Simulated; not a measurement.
An input:

Input:
```yaml
crystal:
  lattice:
    - [-2.0736989476, 2.0736989476, 6.7621844985]
    - [2.0736989476, -2.0736989476, 6.7621844985]
    - [2.0736989476, 2.0736989476, -6.7621844985]
  atoms:
    - { symbol: Ba, position: [0.6363685668, 0.6363685668, 0.0] }
    - { symbol: Ba, position: [0.3614052454, 0.3614052454, 0.0] }
    - { symbol: Sc, position: [0.9871517864, 0.9871517864, 0.0] }
    - { symbol: O, position: [0.0061356235, 0.5061356235, 0.5] }
    - { symbol: O, position: [0.5061356235, 0.0061356235, 0.5] }
    - { symbol: O, position: [0.8377933575, 0.8377933575, 0.0] }
    - { symbol: F, position: [0.165019797, 0.165019797, 0.0] }
kpoints:
  mp_grid: { grid: [9, 9, 9] }
hamiltonian:
  xc: r2scan
  pseudopotentials: { kind: paw }
scf:
  occupations: { method: gaussian, width: 0.01 }
relax:
  f_tol: 0.01
  max_steps: 60
  cell: { stress_tol: 0.015 }
output: { eigenvalues: true }
```

Task: How many symmetry operations and irreducible k-points will the run report?

Result: 8 operations, 75 of 729 k-points.

Task: With a cutoff of 500 eV, how many plane waves at Γ?

Result: 2961.

It took about 3 core-minutes (a rough figure) on shared server cores.

Space group I4mm. The first step of the workflow began from a Materials Project structure, measured or hypothetical; the Crystallography Open Database copy checked does not list it. Whether it is the stable phase at ambient conditions was not checked. Symmetry was held in the r²SCAN relaxation; whether a distortion lowers the energy is not shown. The run is not spin-polarised. Scalar-relativistic: spin–orbit coupling is off unless named, which matters more the heavier the elements.

Potentials: the later of the program's two PAW sets.

The program is a plane-wave DFT code.
